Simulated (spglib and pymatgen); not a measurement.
```cif
data_CoGa
_chemical_formula_sum 'Ga1 Co1'
_space_group_name_H-M_alt 'Pm-3m'
_space_group_IT_number 221
_space_group_name_Hall '-P 4 2 3'
_cell_length_a 2.84723
_cell_length_b 2.84723
_cell_length_c 2.84723
_cell_angle_alpha 90.000
_cell_angle_beta 90.000
_cell_angle_gamma 90.000
loop_
_atom_site_label
_atom_site_type_symbol
_atom_site_symmetry_multiplicity
_atom_site_Wyckoff_symbol
_atom_site_fract_x
_atom_site_fract_y
_atom_site_fract_z
_atom_site_occupancy
Ga1 Ga 1 b 0.50000 0.50000 0.50000 1
Co1 Co 1 a 0.00000 0.00000 0.00000 1
```

Task: How many optical modes are there at Γ, of which symmetry, and which show in IR and Raman spectra?

Result: Point group m-3m, 2 atoms in the primitive cell, 6 modes. Γ = 2T1u. Acoustic: T1u. IR active: T1u. Raman active: none. Silent: none. (Labels as in phonopy's character tables, standard setting.)

The structure is the DFT-relaxed one (GGA, GGA+U or r2SCAN) of Materials Project entry mp-1121. By spglib and pymatgen, symprec 0.01 Å.
